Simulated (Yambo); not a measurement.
Quantum ESPRESSO input (LDA, PseudoDojo standard norm-conserving files, scalar-relativistic) whose wavefunctions are converted with p2y:

```
&CONTROL
  calculation = 'nscf'
  pseudo_dir = './pseudo'
  outdir = './out'
/
&SYSTEM
  ibrav = 0
  nat = 10
  ntyp = 4
  ecutwfc = 84.0
  ecutrho = 336.0
  occupations = 'fixed'
  force_symmorphic = .true.
  nbnd = 345
/
&ELECTRONS
  conv_thr = 1e-08
  diago_full_acc = .true.
  diago_thr_init = 1e-08
/
ATOMIC_SPECIES
F 18.9984 F.upf
Al 26.9815 Al.upf
K 39.0983 K.upf
Cs 132.9055 Cs.upf
CELL_PARAMETERS angstrom
  0.000000000000   4.521615000000   4.521615000000
  4.521615000000   0.000000000000   4.521615000000
  4.521615000000   4.521615000000   0.000000000000
ATOMIC_POSITIONS crystal
F   0.205030000000   0.205030000000   0.794970000000
F   0.794970000000   0.794970000000   0.205030000000
F   0.794970000000   0.205030000000   0.205030000000
F   0.205030000000   0.794970000000   0.794970000000
F   0.205030000000   0.794970000000   0.205030000000
F   0.794970000000   0.205030000000   0.794970000000
Al   0.000000000000   0.000000000000   0.000000000000
K   0.500000000000   0.500000000000   0.500000000000
Cs   0.250000000000   0.250000000000   0.250000000000
Cs   0.750000000000   0.750000000000   0.750000000000
K_POINTS automatic
1 1 1 0 0 0
```

Yambo's initialisation report on symmetry, reciprocal space, the k grid and the gaps on this mesh:

```
  [02.02] Symmetries
  ==================

  Inversion symmetry    : yes
  Spatial inversion     : yes
  Inversion index       :  25
  K-space Time-reversal : no
  Magnetic symmetries   : no
  Group table correct   : yes
  Symmetries units      :  [cc]

  [02.03] Reciprocal space
  ========================

  nG shells         :   832
  nG charge         :  130005
  nG WFs            :  16361
  nC WFs            :  16361
  G-vecs. in first 80 shells:  [ Number ]
     1    9   15   27   51   59   65   89  113
    137   169   181   229   259   283   307   331   339
    387   411   459   531   537   561   609   645   701
    725   749   821   869   893   941   965  1037  1067
   1139  1211  1243  1291  1363  1411  1459  1471  1591
   1639  1687  1759  1807  1837  1893  1917  1989  2085
   2109  2133  2229  2277  2397  2421  2445  2565  2637
   2685  2733  2741  2837  2891  2975  3071  3119  3143
    3215   3287   3383   3479   3527   3647   3695   3719
  ...
  Shell energy in first 80 shells:  [ mHa ]
    0.00000      202.771      270.361      540.723      743.494      811.084      1081.45      1284.22      1351.81
    1622.17      1824.94      2162.89      2365.66      2433.25      2703.61      2906.39      2973.98      3244.34
    3447.11      3514.70      3785.06      3987.83      4325.78      4528.56      4596.15      4866.51      5069.28
    5136.87      5407.23      5610.00      5677.59      5947.95      6150.72      6488.68      6691.45      6759.04
    7029.40      7232.17      7299.76      7772.89      7840.48      8110.84      8313.62      8651.57      8854.34
    8921.93      9192.29      9395.06      9462.65      9733.01      9935.79      10003.4      10273.7      10476.5
    10814.5      11017.2      11084.8      11355.2      11558.0      11625.5      11895.9      12098.7      12166.3
    12436.6      12639.4      12977.4      13180.1      13247.7      13518.1      13720.8      13788.4      14058.8
    14261.6      14329.2      14599.5      14802.3      15140.2      15343.0      15410.6      15681.0
  ...

  [02.04] K-grid lattice
  ======================

  Compatible Grid is   : 0D
  K lattice UC volume  :  0.198807 [a.u.]

  IBZ K-points                                      :  1
  BZ  K-points                                      :  1

  K/Q-points units:
  rlu = crystal or reduced units; cc = cartesian coordinates; iku = interal k-units

  K [1]          [rlu]:  0.000000  0.000000  0.000000
         WF components:  16361

  [02.05] Energies & Occupations
  ==============================

  [X] === General ===
  [X] Electronic Temperature                        :  0.000000  0.000000 [eV K]
  [X] Bosonic    Temperature                        :  0.000000  0.000000 [eV K]
  [X] Finite Temperature mode                       : no
  [X] El. density                                   :  0.38942E+24 [cm-3]
  [X] Fermi Level                                   :  1.767647 [eV]

  [X] === Gaps and Widths ===
  [X] Conduction Band Min                           :  6.341424 [eV]
  [X] Valence Band Max                              :  0.000000 [eV]
  [X] Filled Bands                                  :   36
  [X] Empty Bands                                   :    37   345
  [X] Direct Gap                                    :  6.341424 [eV]
  [X] Direct Gap localized at k                     :  1
```
The gaps are LDA values on this mesh alone; only operations without fractional translations are kept.

Geometry of the Materials Project entry, not relaxed at this level.
